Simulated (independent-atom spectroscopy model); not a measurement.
# X-ray reflectivity of Ta / SiC

Simulated: specular X-ray reflectivity by Parratt recursion with Névot-Croce roughness and Henke factors; no beam divergence or background; θ is the grazing angle of incidence, not 2θ. Photon energy 17479.3 eV; layers from the top.

```
layer  density (g/cm³)  thickness (nm)  roughness of its top (nm)
   Ta            16.19            2.29                       0.76
  SiC             3.21       substrate                       0.76
```

(θ (°), log₁₀ R): (0.100, -0.05), (0.150, -0.44), (0.200, -0.74), (0.250, -1.01), (0.300, -1.27), (0.350, -1.53), (0.400, -1.81), (0.450, -2.10), (0.500, -2.40), (0.550, -2.72), (0.600, -3.07), (0.650, -3.45), (0.700, -3.88), (0.750, -4.35), (0.800, -4.90), (0.850, -5.58), (0.900, -6.43), (0.950, -6.71), (1.000, -6.52), (1.050, -6.49), (1.100, -6.59), (1.150, -6.77), (1.200, -7.01), (1.250, -7.30), (1.300, -7.63), (1.350, -7.99), (1.400, -8.40), (1.450, -8.84)

The reflectivity stays below one half from 0.15° on. Away from its ends the grid shows 1 minimum deeper than 0.02 in log₁₀ R, and log₁₀ R is -8.8 at 1.45°.
